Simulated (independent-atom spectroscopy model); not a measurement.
**Angle-resolved photoemission from 6.9 nm In₂O₃ on Si**

Model calculation of the angle-resolved photoelectron peak ratio of a uniform film on a substrate, with effective attenuation lengths from TPP-2M inelastic mean free paths (nominal band gaps) corrected for elastic scattering by the single-scattering albedo, Dirac-Hartree-Slater cross sections, magic-angle geometry in the dipole approximation. Angles are from the surface normal. Film In₂O₃ (6.71 g/cm³) on Si (2.33 g/cm³), photon energy 1486.7 eV, peaks In 3d5/2 (film) and Si 2s (substrate).

Attenuation lengths: 1.57 nm for the film peak in the film, 1.94 nm for the substrate peak in the film and 2.75 nm in the substrate.

The ratio is R = R∞·[1 − exp(−d/(L_f cos θ))]/exp(−d/(L_s cos θ)), with L_f and L_s the first two lengths and R∞ = 4.557 the ratio of the bulk signals, which holds the third.

```
emission angle (°)  film/substrate ratio
                 0                   159
                10                   168
                20                   201
                30                   278
```
